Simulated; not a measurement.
VP (NiAs type, P6_3/mmc), r²SCAN in a plane-wave PAW code, all energies at zero smearing, with the estimated change up to a 700 eV cutoff added, with one set of potentials and settings (totals compare only within such a set). Cell of 4 atoms (2 V, 2 P): -7356.014 eV.

```json
[
 {"element": "V", "reference phase": "Im-3m, 1 atoms in the cell", "E (eV/atom)": "-2917.0669"},
 {"element": "P", "reference phase": "Cmce, 4 atoms in the cell", "E (eV/atom)": "-759.1646"}
]
```

Formation energy per atom, worked out: (-7356.014 − 2×(-2917.0669) − 2×(-759.1646))/4 = -0.888 eV/atom (-86 kJ per mol of atoms), at 0 K, without zero-point energy or fitted corrections.

The workflow started from a Materials Project entry (that database holds measured and hypothetical structures alike); the Crystallography Open Database files this formula in space group No. 194, but the cells were not matched. Its standing as an ambient phase is unchecked. The cell was relaxed with r²SCAN under the symmetry of its start; its stability against distortions is not shown here. No spin polarisation was allowed. The references are the lowest solids computed at this level, not always the standard phases.

Potentials: the later of the program's two PAW sets.
